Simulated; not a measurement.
# Which starts lead to the lowest Sr4TmSi cell?

Theory: DFT PBE, scalar-relativistic, plane waves, PAW, and for the lanthanide a 4f-in-core norm-conserving potential. The screen uses 690 eV, coarse Γ-centred meshes (up to 0.6 Å⁻¹ on the start cell), Gaussian smearing of 0.2 eV, tolerances of 0.08 eV/Å and 0.8 GPa and 16 steps at most, with the symmetry of each start kept. No spin polarisation. Energies are free energies per atom, good to about 0.1 eV/atom between metallic cells, end volumes are rough, and groups of ends are read at 0.1 Å.

The candidates are structure types from databases with the species swapped and random cells on Wyckoff sites, with guessed sizes.

```
 #              made from                        sites  V start (Å³/atom)
 1    random sites (P6mm)      Sr 3c, 1a; Tm 1a; Si 1a               33.0
 2   ErAlCu4 cell (P-6m2)      Sr 1c, 3k; Tm 1e; Si 1a               27.1
 3   ZrCu4Ag cell (F-43m)         Sr 16e; Tm 4c; Si 4a               25.2
 4    random sites (R-3m)      Sr 6c, 6c; Tm 3a; Si 3b               29.6
 5     CaPbI4 cell (Cmmm)      Sr 4j, 4g; Tm 2c; Si 2a               30.9
 6   CeMgNi4 cell (F-43m)         Sr 16e; Tm 4d; Si 4b               25.7
 7  random sites (P6/mmm)      Sr 2c, 2d; Tm 1b; Si 1a               32.6
 8    random sites (R-3m)      Sr 6c, 6c; Tm 3b; Si 3a               27.5
 9     TaAlO4 cell (Cmmm)      Sr 4g, 4j; Tm 2a; Si 2c               24.9
10    random sites (Cmmm)      Sr 4f, 4k; Tm 2a; Si 2d               31.6
11   AlTlF4 cell (P4/mmm)      Sr 2g, 2f; Tm 1a; Si 1d               23.7
12   TbCeO4 cell (P4/mmm)          Sr 4i; Tm 1d; Si 1a               23.5
13  random sites (P6/mmm)          Sr 4h; Tm 1b; Si 1a               27.2
14  random sites (P4/mmm)          Sr 4i; Tm 1b; Si 1c               27.3
15   RbAlF4 cell (P4/mmm)      Sr 2f, 2g; Tm 1d; Si 1a               21.7
16  random sites (P6/mmm)      Sr 2d, 2c; Tm 1a; Si 1b               31.1
17   random sites (P-6m2)  Sr 2i, 1e, 1d; Tm 1b; Si 1c               26.6
18  random sites (P6/mmm)      Sr 2c, 2e; Tm 1a; Si 1b               27.0
19  random sites (I4/mmm)          Sr 8f; Tm 2b; Si 2a               26.7
```

Task: Rank the ends, and say which starts fall together.

Result: The lowest end, though stopped early, has space group R-3m (No. 166) and 41.9 Å³/atom; only candidate 8 reaches it. Stopped early on the way there: 4. The lowest start before relaxing, candidate 16, ends 0.28 eV/atom higher, so unrelaxed energies would have misled. 4 other ends lie within 0.1 eV/atom of it, so the top isn't resolved yet.

```tsv
#	E start (eV/atom)	E end (eV/atom)	end group	V end (Å³/atom)	finished	same end as
8	1.40	0.00	R-3m	41.9	stopped early	-
4	2.03	0.02	R-3m	40.4	stopped early	8
9	1.64	0.07	Cmmm	48.5	yes	-
5	0.91	0.07	Cmmm	48.2	yes	9
12	1.42	0.08	P4/mmm	45.4	yes	-
14	0.83	0.08	P4/mmm	44.8	yes	12
19	1.15	0.09	I4/mmm	42.7	yes	-
13	0.50	0.09	P6/mmm	35.3	yes	-
15	4.52	0.26	P4/mmm	55.3	yes	-
16	0.46	0.28	P6/mmm	39.0	yes	-
7	1.03	0.29	P6/mmm	37.6	yes	16
2	0.84	0.30	P-6m2	41.0	yes	-
1	3.00	0.50	P6mm	71.2	yes	-
6	1.03	0.52	F-43m	40.1	yes	-
3	1.07	0.52	F-43m	40.1	yes	6
10	4.23	0.63	Cmmm	77.4	yes	-
17	1.81	0.63	P-6m2	55.7	yes	-
18	3.76	0.84	P6/mmm	76.8	yes	-
11	3.89	1.21	P4/mmm	59.4	yes	-
```

Energies count from the lowest end; groups are read at 0.1 Å. Cells stopped early, at the step cap or the time limit, are upper bounds. Ends are matched loosely, so a merged end can be a slightly distorted copy, and ends listed apart can be strained forms of one structure.

The runs shown took about 27 CPU minutes on Arm Neoverse V2, a shared host. Some candidate types were left out of the draw beforehand, so a known form may be missing.

The lanthanide is trivalent by construction, without f bands, f moments or other valences.
